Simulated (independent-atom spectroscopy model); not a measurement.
# CaCu₂O₃: electron backscattering and penetration

Material: CaCu₂O₃, density 5.087 g/cm³ (from a cell in the Crystallography Open Database). Monte Carlo simulation with 6000 electron tracks, free-atom Dirac elastic cross sections and the Joy-Luo stopping power; no straggling, secondaries or channelling.

Input settings:

```yaml
task: "sem"
elements: ["Ca", "Cu", "O"]
counts: [1, 2, 3]
density: 5.087   # g/cm^3
beam_energy: [15, 30, 50]   # keV
tilt: 60   # deg
```

Beam tilt 60° from the normal.

| beam (keV) | backscatter coefficient | mean exit energy / beam energy | depth holding 99 % of tracks (nm) | median deposition depth (nm) | radius holding 90 % of exits (nm) |
| --- | --- | --- | --- | --- | --- |
| 15 | 0.45 | 0.75 | 960 | 260 | 630 |
| 30 | 0.46 | 0.76 | 3100 | 850 | 2100 |
| 50 | 0.46 | 0.76 | 7500 | 2000 | 4900 |

Run: 2.2 s of CPU time on 1 thread of Intel(R) Xeon(R) Processor @ 2.60GHz (shared host), peak memory 0.87 GiB.
